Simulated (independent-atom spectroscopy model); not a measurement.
**X-ray fluorescence of LaMnAlNi₃**

Material: LaMnAlNi₃, density 7.07 g/cm³ (from a DFT-relaxed cell). Calculated with the Sherman equation for a thick sample under monochromatic light: primary fluorescence only, ideal detector. Only a fixed set of main lines is modelled (Kα, Kβ; from Sc Lℓ, Lη, Lα, Lβ1-4,6,15, Lγ1-3; from Gd Mα and Mβ, which are rough), and Siegbahn partners within 80 eV are merged at their weighted mean. Lines under 1 keV or 0.3 % are left out.

Input settings:

```yaml
task: "xrf"
elements: ["La", "Mn", "Al", "Ni"]
counts: [1, 1, 1, 3]
density: 7.07   # g/cm^3
photon_energy: 20.216   # keV
incidence_angle: 45   # deg
take_off_angle: 45   # deg
```

Conditions: 20.216 keV photons, incidence 45°, take-off 45° from the surface.

```tsv
energy (keV)	assignment	relative intensity	depth (μm)
4.649	La Lα1,2	7.5	3.7
5.042	La Lβ1	5.4	4.5
5.062	La Lβ4	1.3	4.5
5.143	La Lβ3	2.1	4.7
5.384	La Lβ2,15	1.7	5.2
5.792	La Lγ1	0.72	3.6
5.895	Mn Kα1,2	12.8	3.1
6.069	La Lγ2,3	0.56	3.3
6.490	Mn Kβ1,3	1.9	3.4
7.472	Ni Kα1,2	100.0	4.0
8.265	Ni Kβ1,3	17.0	5.0
```

The depth is the 1/e sampling depth of each line in this geometry.

No peak is listed for Al: its lines are not excited, lie outside the range or fall under the cut.
